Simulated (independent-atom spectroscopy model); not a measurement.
X-ray reflectivity of MgO / CdTe / TiSi₂ / Si

Model calculation of the specular X-ray reflectivity by Parratt recursion with Névot-Croce roughness and Henke factors; no beam divergence or background; θ is the grazing angle of incidence, not 2θ. Photon energy 17479.3 eV; layers from the top.

| layer | density (g/cm³) | thickness (nm) | roughness of its top (nm) |
| --- | --- | --- | --- |
| MgO | 3.31 | 2.54 | 0.67 |
| CdTe | 5.78 | 5.42 | 0.12 |
| TiSi₂ | 3.95 | 55.9 | 0.8 |
| Si | 2.33 | substrate | 0.32 |

(θ (°), log₁₀ R): (0.060, -0.01), (0.070, -0.01), (0.080, -0.01), (0.090, -0.01), (0.100, -0.01), (0.110, -0.02), (0.120, -0.03), (0.130, -0.07), (0.140, -0.30), (0.150, -0.57), (0.160, -0.92), (0.170, -0.83), (0.180, -1.18), (0.190, -1.24), (0.200, -1.28), (0.210, -1.83), (0.220, -1.51), (0.230, -1.95), (0.240, -2.14), (0.250, -1.95), (0.260, -2.74), (0.270, -2.50), (0.280, -2.47), (0.290, -3.94), (0.300, -2.86), (0.310, -3.04), (0.320, -4.40), (0.330, -3.09), (0.340, -3.59), (0.350, -3.81), (0.360, -3.20), (0.370, -3.91), (0.380, -3.79), (0.390, -3.31), (0.400, -4.03), (0.410, -3.99), (0.420, -3.49), (0.430, -4.14), (0.440, -4.31), (0.450, -3.76)

The reflectivity stays below one half from 0.15° on. Away from its ends the grid shows 10 minima deeper than 0.02 in log₁₀ R, and log₁₀ R is -3.8 at 0.45°. Above the critical angle this step would barely resolve the fastest fringes.
